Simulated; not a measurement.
A starting guess for CaSe:

```
CELL_PARAMETERS angstrom
      0.00000     2.95500     2.95500
      2.95500     0.00000     2.95500
      2.95500     2.95500     0.00000
ATOMIC_POSITIONS crystal
  Ca 0.00000 0.00000 0.00000
  Se 0.50000 0.50000 0.50000
```

### Question
What pressure does PBEsol (plane waves, PAW) find here?

### Answer
-1.1 GPa.

### Question
Cell and atoms are relaxed under the start's symmetry. What changes?

### Answer
The volume shrinks by 2.1 % and the energy changes by -2 meV/atom; space group Fm-3m. Structure at the end of this first relaxation, on a 7×7×7 k-mesh:
```
CELL_PARAMETERS angstrom
      0.00000     2.93450     2.93450
      2.93450     0.00000     2.93450
      2.93450     2.93450     0.00000
ATOMIC_POSITIONS crystal
  Ca 0.00000 0.00000 0.00000
  Se 0.50000 0.50000 0.50000
```

Symmetry was held in the PBEsol relaxation.

Potentials: the later of the program's two PAW sets.
